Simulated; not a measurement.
# Mg started at a second open point in zincblende InP, 65 atoms, charge 0

The calculation used an electronic-structure code, DFT, PBEsol, PAW, plane waves.

Command:

```sh
dft run in.yaml --threads 4 --pin off --max-ram 42750MiB --runs-dir r --events-out ev --progress --plain --backend cuda --devices 0, --max-vram 37GiB
```

The input less its lattice and atoms (starting moments on atoms near the defect: 2 μB in all):

```yaml
crystal:
  symmetry: { detect: false }
kpoints:
  mp_grid: { grid: [1, 1, 1], shift: [0.25, 0.25, 0.25] }
hamiltonian:
  xc: pbesol
magnetization:
  spin_polarized: true
scf:
  occupations: { method: fermi_dirac, width: 0.01 }
relax:
  f_tol: 0.03
  max_steps: 80
  escape_saddle: false
  adjacent_minimum: "off"
output:
  forces: true
  eigenvalues: true
  populations: true
```

Start:

```xyz
65
Lattice="11.7560 0.0000 0.0000 0.0000 11.7560 0.0000 0.0000 0.0000 11.7560" Properties=species:S:1:pos:R:3 pbc="T T T"
In   11.7317    0.0006    0.0388
In    0.0024   11.7383    5.8775
In    0.0302    5.8524   11.7489
In   11.7487    5.8534    5.8908
In    5.8703   11.7401   11.7400
In    5.8818    0.0060    5.8708
In    5.8780    5.9087    0.0199
In    5.9132    5.8887    5.8678
In    2.9538    2.9701    0.0415
In    2.9611    2.9344    5.8794
In    2.9555    8.8429    0.0381
In    2.9624    8.8038    5.9224
In    8.7994    2.9217   11.7485
In    8.8259    2.9472    5.8375
In    8.8005    8.8153    0.0213
In    8.8339    8.8193    5.8896
In    2.9479   11.7401    2.9484
In    2.9192   11.7541    8.8059
In    2.9236    5.8778    2.9390
In    2.9348    5.8660    8.8384
In    8.7891    0.0315    2.9490
In    8.8076    0.0108    8.8582
In    8.8303    5.8885    2.8957
In    8.8164    5.8641    8.7944
In   11.7454    2.9515    2.9229
In    0.0315    2.9370    8.8209
In   11.7507    8.7961    2.9259
In   11.7541    8.8250    8.8070
In    5.8967    2.9297    2.9238
In    5.9090    2.9531    8.8038
In    5.8985    8.8265    2.9218
In    5.8718    8.8058    8.8068
P     1.4927    1.4653    1.4810
P     1.4316    1.4850    7.3770
P     1.4577    7.3430    1.4660
P     1.4473    7.3292    7.3523
P     7.3678    1.4523    1.4975
P     7.3611    1.4852    7.3716
P     7.3601    7.3856    1.4698
P     7.3336    7.3290    7.3370
P     4.4071    4.4313    1.4908
P     4.3987    4.4128    7.3554
P     4.4653   10.2820    1.4505
P     4.4388   10.2973    7.3771
P    10.2873    4.4530    1.4782
P    10.2634    4.4239    7.3260
P    10.3112   10.2728    1.4836
P    10.2939   10.2611    7.3883
P     4.4156    1.5127    4.4177
P     4.4009    1.4978   10.2811
P     4.4160    7.3375    4.3707
P     4.4008    7.3143   10.3188
P    10.2994    1.4571    4.4354
P    10.3047    1.4634   10.2654
P    10.2796    7.3384    4.4372
P    10.2756    7.3696   10.2756
P     1.4492    4.4364    4.4282
P     1.4869    4.3856   10.3259
P     1.4742   10.2990    4.4075
P     1.4826   10.3075   10.2691
P     7.3121    4.4499    4.4249
P     7.3344    4.4287   10.3200
P     7.3499   10.2710    4.3901
P     7.3393   10.2823   10.3332
Mg    5.9206    5.8756    8.8296
```

Steps:

| step | energy less the first (eV) | largest force component (eV/Å) |
| --- | --- | --- |
| start | 0.000 | 1.127 |
| 1 | -0.678 | 0.339 |
| 2 | -0.775 | 0.140 |
| 3 | -0.776 | 0.103 |
| 4 | -0.784 | 0.059 |
| 5 | -0.786 | 0.010 |
| 6 | -0.786 | 0.010 |

A structure on the way, about -0.78 eV from the start:

```
In P Mg
1.0
    11.75602    0.00000    0.00000
     0.00000   11.75602    0.00000
     0.00000    0.00000   11.75602
In P Mg
32 32 1
Direct
  0.00027 0.00064 0.00035
  0.99963 0.99939 0.50069
  0.99953 0.49919 0.00285
  0.00066 0.50040 0.49941
  0.49927 0.99931 0.00357
  0.50054 0.00046 0.49966
  0.50220 0.50107 0.01076
  0.49935 0.49960 0.48922
  0.24993 0.25052 0.00216
  0.24555 0.24587 0.49597
  0.24565 0.74936 0.99982
  0.25024 0.75227 0.50059
  0.74944 0.24462 0.00026
  0.75203 0.24985 0.50017
  0.75118 0.75171 0.00180
  0.75099 0.75025 0.49410
  0.25027 0.99970 0.24967
  0.24946 0.00012 0.75093
  0.24951 0.50071 0.25048
  0.23836 0.49937 0.74968
  0.75006 0.00047 0.25054
  0.75270 0.99974 0.74945
  0.75265 0.49915 0.24956
  0.76022 0.50204 0.75185
  0.99912 0.25031 0.24927
  0.00037 0.24936 0.75045
  0.00085 0.75048 0.24983
  0.99978 0.75249 0.74961
  0.50065 0.24920 0.25091
  0.49977 0.23875 0.75076
  0.49938 0.75272 0.24999
  0.50151 0.76003 0.75236
  0.12528 0.12525 0.12638
  0.12506 0.12475 0.62706
  0.12509 0.62466 0.12641
  0.12326 0.62820 0.62400
  0.62454 0.12490 0.12708
  0.62798 0.12356 0.62441
  0.62785 0.62797 0.12922
  0.62517 0.62546 0.62610
  0.37500 0.37475 0.12816
  0.37465 0.37418 0.62491
  0.37361 0.87381 0.12453
  0.37520 0.87742 0.62571
  0.87377 0.37380 0.12400
  0.87714 0.37513 0.62497
  0.87624 0.87635 0.12642
  0.87411 0.87385 0.62435
  0.37636 0.12499 0.37542
  0.37361 0.12310 0.87908
  0.37375 0.62823 0.37385
  0.37673 0.62341 0.87459
  0.87627 0.12505 0.37561
  0.87653 0.12506 0.87482
  0.87714 0.62446 0.37461
  0.87843 0.62835 0.87846
  0.12483 0.37642 0.37481
  0.12310 0.37364 0.87837
  0.12525 0.87616 0.37542
  0.12491 0.87650 0.87538
  0.62807 0.37393 0.37406
  0.62512 0.37670 0.87490
  0.62479 0.87665 0.37527
  0.62769 0.87884 0.87831
  0.50000 0.49942 0.74835
```

End:

```xyz
65
Lattice="11.7560 0.0000 0.0000 0.0000 11.7560 0.0000 0.0000 0.0000 11.7560" Properties=species:S:1:pos:R:3 pbc="T T T"
In    0.0038    0.0034    0.0090
In   11.7559   11.7552    5.8845
In   11.7496    5.8749    0.0340
In    0.0040    5.8831    5.8724
In    5.8765   11.7488    0.0340
In    5.8841    0.0036    5.8720
In    5.8886    5.8894    0.1227
In    5.8768    5.8766    5.7427
In    2.9371    2.9357    0.0189
In    2.9019    2.8999    5.8413
In    2.8732    8.8281    0.0141
In    2.9370    8.8320    5.8785
In    8.8292    2.8729    0.0129
In    8.8325    2.9363    5.8786
In    8.8350    8.8348    0.0213
In    8.8293    8.8282    5.8148
In    2.9425   11.7542    2.9414
In    2.9293    0.0036    8.8252
In    2.9288    5.8829    2.9459
In    2.8034    5.8758    8.8191
In    8.8223    0.0040    2.9458
In    8.8474   11.7490    8.8178
In    8.8474    5.8755    2.9346
In    8.9385    5.8897    8.8326
In   11.7554    2.9417    2.9412
In    0.0043    2.9294    8.8256
In    0.0041    8.8211    2.9459
In   11.7499    8.8476    8.8178
In    5.8842    2.9289    2.9448
In    5.8766    2.8029    8.8197
In    5.8767    8.8480    2.9351
In    5.8893    8.9374    8.8316
P     1.4735    1.4723    1.4854
P     1.4721    1.4721    7.3672
P     1.4656    7.3448    1.4925
P     1.4454    7.3835    7.3370
P     7.3463    1.4652    1.4920
P     7.3838    1.4448    7.3372
P     7.3776    7.3775    1.5042
P     7.3552    7.3542    7.3531
P     4.3997    4.3996    1.4993
P     4.4115    4.4108    7.3525
P     4.3963   10.2787    1.4648
P     4.3997   10.3132    7.3415
P    10.2794    4.3953    1.4651
P    10.3133    4.3995    7.3419
P    10.3010   10.3001    1.4870
P    10.2797   10.2790    7.3378
P     4.4267    1.4708    4.4126
P     4.3950    1.4437   10.3260
P     4.3948    7.3839    4.3851
P     4.4111    7.3546   10.2966
P    10.2997    1.4725    4.4151
P    10.3078    1.4644   10.2864
P    10.3072    7.3440    4.4071
P    10.3201    7.3782   10.3204
P     1.4712    4.4253    4.4137
P     1.4453    4.3943   10.3261
P     1.4730   10.2988    4.4147
P     1.4656   10.3072   10.2869
P     7.3841    4.3941    4.3857
P     7.3548    4.4111   10.2972
P     7.3458   10.3069    4.4073
P     7.3782   10.3185   10.3199
Mg    5.8830    5.8824    8.8240
```

The calculation finished and met its thresholds.


Question: How much energy did the relaxation gain, and which atom moved most?

Answer: 0.79 eV in 6 steps, from a start with small random displacements (neighbours that lie too close to an added atom are first pushed off); atom 30 (In) moved 0.15 Å, the median atom 0.04 Å (drift of the whole cell removed).

The moment started at 2 μB and ended at 0.0 μB; no other spin state is shown. The program warned that the state may not be the lowest. The one k point has no symmetry partners, which can distort the end along one axis.

A run of the calculation behind this (65 atoms in its input, 2 SCF iterations) took 14 s on one NVIDIA H100 GPU, with 4 threads of AMD EPYC 7R13. The host was shared, so the time is rough. The program was a development build.
